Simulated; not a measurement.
**Na3PaF8: input and output**

The input, for the program (plane waves, PAW):

```yaml
crystal:
  lattice:
    - [0.0, 5.516396, 0.0]
    - [5.516396, 0.0, 0.0]
    - [2.758198, 2.758198, -5.498756]
  atoms:
    - { symbol: Pa, position: [0.0, 0.0, 0.0] }
    - { symbol: Na, position: [0.25, 0.75, 0.5] }
    - { symbol: Na, position: [0.75, 0.25, 0.5] }
    - { symbol: Na, position: [0.5, 0.5, 0.0] }
    - { symbol: F, position: [0.35021, 0.35021, 0.76618] }
    - { symbol: F, position: [0.35021, 0.88361, 0.76618] }
    - { symbol: F, position: [0.88361, 0.88361, 0.76618] }
    - { symbol: F, position: [0.88361, 0.35021, 0.76618] }
    - { symbol: F, position: [0.64979, 0.11639, 0.23382] }
    - { symbol: F, position: [0.64979, 0.64979, 0.23382] }
    - { symbol: F, position: [0.11639, 0.64979, 0.23382] }
    - { symbol: F, position: [0.11639, 0.11639, 0.23382] }
  symmetry: { tolerance: 0.0003 }
kpoints:
  mp_grid: { grid: [5, 5, 5], shift: [0, 0, 0] }
  band_path:
    path:
      - [0.0, 0.0, 0.0]
      - [0.5, 0.5, 0.5]
      - [0.5, 0.5, 0.25]
      - [0.0, 0.5, 0.0]
      - [0.0, 0.0, 0.0]
      - [0.0, 0.0, -0.5]
      - [0.0, 0.37419671, -0.31290164]
      - [0.0, 0.62580329, 0.31290164]
      - [0.0, 0.0, 0.0]
      - [0.5, 0.5, 0.5]
      - [0.37419671, 0.62580329, 0.5]
    npoints: 6
magnetization:
  spin_polarized: false
scf:
  occupations: { method: fermi_dirac }
  lower_state_search: "off"
  max_iter: 200
hamiltonian:
  pseudopotentials: { kind: paw }
  xc: r2scan
basis:
  ecutwfc: 500
  fft_grid_basis: typed
output:
  forces: true
  stress: true
  eigenvalues: true
  bader: true
  populations: true
  elf: true
  write_potential: true
  volumetric_format: npy
  dos:
    e_range: [-12, 8]
    de: 0.05
    projected: { site_lists: { F: [F], Na: [Na], Pa: [Pa] } }
checkpoint:
  read: saved_state
```

The saved state is an earlier solution for the same cell, perhaps on another mesh. 

Parts of the output:

```
SCF iter   1: F=-24621.5016 eV  Δρ=9.47e-3  dr2=9.75e-3  dr2_τ=3.37e-2
SCF iter   2: F=-24621.5100 eV  Δρ=4.89e-3  dr2=2.54e-3  dr2_τ=2.51e-2
SCF iter   3: F=-24621.5115 eV  Δρ=8.53e-4  dr2=2.94e-4  dr2_τ=3.31e-4
SCF iter   4: F=-24621.5117 eV  Δρ=1.86e-4  dr2=5.45e-5  dr2_τ=1.25e-5
SCF iter   5: F=-24621.5118 eV  Δρ=8.21e-5  dr2=3.47e-6  dr2_τ=2.07e-6
SCF iter   6: F=-24621.5118 eV  Δρ=1.90e-5  dr2=5.15e-7  dr2_τ=3.70e-8
SCF iter   7: F=-24621.5118 eV  Δρ=6.84e-6  dr2=5.87e-8  dr2_τ=1.72e-9
Free energy (F): -24621.5118 eV
Harris-Foulkes:  -24621.5118 eV  (|F-HF|=1.67e-8)
Internal energy: -24621.5118 eV  (E = F + TS)
E sigma→0 (E₀):  -24621.5118 eV
Fermi energy:    3.7398 eV
--- Per-component energies (eV) ---
  E_band       = -1083.5902
  E_kinetic    = 2278.5713
  E_local      = -9018.9228  (includes V_loc(G=0)·N_el)
  E_nonlocal   = 1102.9035
  E_hartree    = 3280.7452
  E_xc         = -970.4915
  E_vxc        = -1299.5181  (∫ρ·V_xc dr)
  E_paw        = -14903.4688  (= ΣΔE_a)
  E_vpaw       = -803.0406  (= ΣTr[D̂ρ^β])
  E_aug_tail   = 0.0079  (compensation charges beyond the density's cutoff)
  E_vtau       = 94.9017  (kinetic-family band-sum trace: ∫τ·v_τ [+ j·A + Jᵃ·Aᵃ] dr)
  E_ewald      = -6390.7236
  E_core_change = -0.1330  (= ΣΔE_core)
  E_smearing   =  0.0000  (= −TS)
--- Forces (eV/Å), atoms counted from 1 ---
  atom   1  Pa     0.0000     0.0000     0.0000
  atom   2  Na     0.0000     0.0000     0.0000
  atom   3  Na     0.0000     0.0000     0.0000
  atom   4  Na     0.0000     0.0000     0.0000
  atom   5  F     -0.1478    -0.1478    -0.1383
  atom   6  F      0.1478    -0.1478    -0.1383
  atom   7  F      0.1478     0.1478    -0.1383
  atom   8  F     -0.1478     0.1478    -0.1383
  atom   9  F     -0.1478     0.1478     0.1383
  atom  10  F      0.1478     0.1478     0.1383
  atom  11  F      0.1478    -0.1478     0.1383
  atom  12  F     -0.1478    -0.1478     0.1383
--- Stress (GPa, compression-positive) ---
       -3.3365       0.0000       0.0000
        0.0000      -3.3365       0.0000
        0.0000       0.0000      -3.2438
  P = ⅓ Tr σ = -3.3056 GPa (-33.056 kbar)
--- Löwdin populations: 12 sites ---
  site symbol       q [e]
     0     Pa     11.4523
     1     Na      8.1917
     2     Na      8.1917
     3     Na      8.1905
     4      F      7.4644
     5      F      7.4644
     6      F      7.4644
     7      F      7.4644
     8      F      7.4644
     9      F      7.4644
    10      F      7.4644
    11      F      7.4644
  spilling = 0.0027 (of n_electrons = 96.0000)
--- Bader charges: 12 sites ---
  site symbol  charge [e]  shift [e]
     0     Pa      3.2825     0.0029
     1     Na      0.9199     0.0005
     2     Na      0.9199     0.0005
     3     Na      0.9204     0.0005
     4      F     -0.7553     0.0002
     5      F     -0.7553     0.0002
     6      F     -0.7553     0.0002
     7      F     -0.7553     0.0002
     8      F     -0.7553     0.0002
     9      F     -0.7553     0.0002
    10      F     -0.7553     0.0002
    11      F     -0.7553     0.0002
```

Origin: a database entry at a rescaled volume.

The run behind this (12 atoms in its input) took 94 s on one thread (processor not recorded). The program was a development build.
